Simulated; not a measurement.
Mn₃Ir:
```yaml
crystal:
  lattice:
    - [5.10582, 0.00000, 0.00000]
    - [-2.55291, 4.42177, 0.00000]
    - [0.00000, 0.00000, 3.99665]
  atoms:
    - { symbol: Mn, position: [0.15690, 0.31380, 0.75000] }
    - { symbol: Mn, position: [0.15690, 0.84310, 0.75000] }
    - { symbol: Mn, position: [0.68620, 0.84310, 0.75000] }
    - { symbol: Mn, position: [0.84310, 0.68620, 0.25000] }
    - { symbol: Mn, position: [0.84310, 0.15690, 0.25000] }
    - { symbol: Mn, position: [0.31380, 0.15690, 0.25000] }
    - { symbol: Ir, position: [0.66667, 0.33333, 0.75000] }
    - { symbol: Ir, position: [0.33333, 0.66667, 0.25000] }
```

Relaxed with PBEsol in a non-magnetic state, which the bands also use. Special points in fractions of this cell's reciprocal vectors: Γ (0.000, 0.000, 0.000); M (0.500, 0.000, 0.000); K (0.333, 0.333, 0.000); A (0.000, 0.000, 0.500); L (0.500, 0.000, 0.500); H (0.333, 0.333, 0.500).

Problem. List the band energies nearest the Fermi level at these points for PBEsol in a plane-wave PAW code.

Solution. In eV from the Fermi level; about four levels below and three above (degenerate sets whole), none deeper than 8.9 eV; points with the same levels are listed once.

```json
[
 {"k": "Γ", "below": "-0.59 -0.59 -0.51 -0.51", "above": "0.76 1.48 1.48 1.48"},
 {"k": "M", "below": "-0.99 -0.91 -0.33 -0.29", "above": "0.03 0.04 0.13"},
 {"k": "K", "below": "-0.47 -0.47 -0.26 -0.04 -0.04", "above": "0.34 0.34 0.82"},
 {"k": "A", "below": "-0.49 -0.49 -0.49 -0.49 -0.09 -0.09", "above": "0.37 0.37 0.51 0.51 0.51 0.51"},
 {"k": "L", "below": "-0.65 -0.65 -0.05 -0.05", "above": "0.90 0.90 1.15 1.15"},
 {"k": "H", "below": "-0.65 -0.65 -0.01 -0.01", "above": "1.22 1.22 1.31 1.31"}
]
```

Space group P6_3/mmc. The workflow started from a Materials Project entry (that database holds measured and hypothetical structures alike); the Crystallography Open Database copy checked does not list it. Whether it is the stable phase at ambient conditions was not checked. Symmetry was held in the PBEsol relaxation; whether a distortion lowers the energy is not shown. The workflow began spin-polarised and lost its moments, so cell and bands are those of a non-magnetic state. This need not be the ground state: cubic Mn₃Ir is a well-known antiferromagnet, and no antiferromagnetic order is compared here. Scalar-relativistic: spin–orbit coupling is off unless named, which matters more the heavier the elements.

Potentials: the earlier of the program's two PAW sets. The files were generated under PBE; for other functionals the program regenerates the frozen cores, and for LDA and PBEsol the local potential too.
